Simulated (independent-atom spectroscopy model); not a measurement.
# X-ray reflectivity of Ag / TiSi₂ / In₂O₃ / SiO₂

Simulated: specular X-ray reflectivity by Parratt recursion with Névot-Croce roughness and Henke factors; no beam divergence or background; θ is the grazing angle of incidence, not 2θ. Photon energy 10000 eV; layers from the top.

| layer | density (g/cm³) | thickness (nm) | roughness of its top (nm) |
| --- | --- | --- | --- |
| Ag | 9.14 | 20.5 | 0.72 |
| TiSi₂ | 3.83 | 3.61 | 0.22 |
| In₂O₃ | 6.45 | 4.72 | 0.85 |
| SiO₂ | 2.2 | substrate | 0.95 |

(θ (°), log₁₀ R): (0.080, -0.01), (0.110, -0.02), (0.140, -0.03), (0.170, -0.03), (0.200, -0.04), (0.230, -0.05), (0.260, -0.07), (0.290, -0.11), (0.320, -0.21), (0.350, -0.53), (0.380, -1.48), (0.410, -0.99), (0.440, -1.06), (0.470, -2.07), (0.500, -1.89), (0.530, -1.46), (0.560, -1.69), (0.590, -2.63), (0.620, -2.80), (0.650, -2.27), (0.680, -2.28), (0.710, -2.50), (0.740, -2.93), (0.770, -3.82), (0.800, -3.08), (0.830, -2.71), (0.860, -2.76), (0.890, -3.23), (0.920, -5.48), (0.950, -3.56), (0.980, -3.22), (1.010, -3.28), (1.040, -3.60), (1.070, -4.27), (1.100, -5.21), (1.130, -4.04), (1.160, -3.68), (1.190, -3.66), (1.220, -3.94), (1.250, -4.72), (1.280, -4.48), (1.310, -3.99), (1.340, -3.90), (1.370, -4.08), (1.400, -4.56), (1.430, -4.94), (1.460, -4.52), (1.490, -4.30), (1.520, -4.32), (1.550, -4.55), (1.580, -4.92), (1.610, -4.93), (1.640, -4.67), (1.670, -4.57), (1.700, -4.66), (1.730, -4.89), (1.760, -5.09), (1.790, -5.02), (1.820, -4.89), (1.850, -4.88)

The reflectivity stays below one half from 0.35° on. Away from its ends the grid shows 10 minima deeper than 0.02 in log₁₀ R, and log₁₀ R is -4.9 at 1.85°.
